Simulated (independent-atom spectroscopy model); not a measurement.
Simulated: angle-resolved photoelectron peak ratio of a uniform film on a substrate, with effective attenuation lengths from TPP-2M inelastic mean free paths (nominal band gaps) corrected for elastic scattering by the single-scattering albedo, Dirac-Hartree-Slater cross sections, magic-angle geometry in the dipole approximation. Angles are from the surface normal. Film TaN (13.08 g/cm³) on GaAs (5.32 g/cm³), photon energy 9251.7 eV, peaks Ta 3p3/2 (film) and As 2s (substrate).

Attenuation lengths: 6.42 nm for the film peak in the film, 6.96 nm for the substrate peak in the film and 11.0 nm in the substrate.

Question: The model is R = R∞·[1 − exp(−d/(L_f cos θ))]/exp(−d/(L_s cos θ)), with L_f and L_s the lengths of the film and substrate peaks in the film, and R∞ = 3.406 the ratio of the two bulk signals. How thick is the film?

| emission angle (°) | film/substrate ratio |
| --- | --- |
| 0 | 0.303 |
| 10 | 0.308 |
| 20 | 0.323 |
| 30 | 0.351 |
| 40 | 0.400 |
| 45 | 0.435 |
| 50 | 0.481 |
| 55 | 0.542 |

Answer: d = 0.55 nm. At normal emission 1 − exp(−d/L_f) = 0.0821 and exp(−d/L_s) = 0.924, which gives R ≈ 0.303.
